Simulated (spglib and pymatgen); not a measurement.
**TlI: a form to analyse**

```
CELL_PARAMETERS angstrom
      4.23821     0.00000     0.00000
      0.00000     4.23821     0.00000
      0.00000     0.00000     4.23821
ATOMIC_POSITIONS crystal
  Tl 0.00000 0.00000 0.00000
  I  0.50000 0.50000 0.50000
```

Problem. Compute the reciprocal basis b1, b2, b3 (a_i·b_j = 2π δ_ij).

Solution. rows in 1/Å:
```
1.4825  0.0000  0.0000
0.0000  1.4825  0.0000
0.0000  0.0000  1.4825
```

Zone volume 3.258 Å⁻³.

Problem. How many irreducible k-points remain of a Γ-centred 6×6×6 mesh, with time reversal?

Solution. 20 of 216.

Coordinates from mp-23197 of the Materials Project (computed, not measured). Worked out with spglib and pymatgen to 0.01 Å.
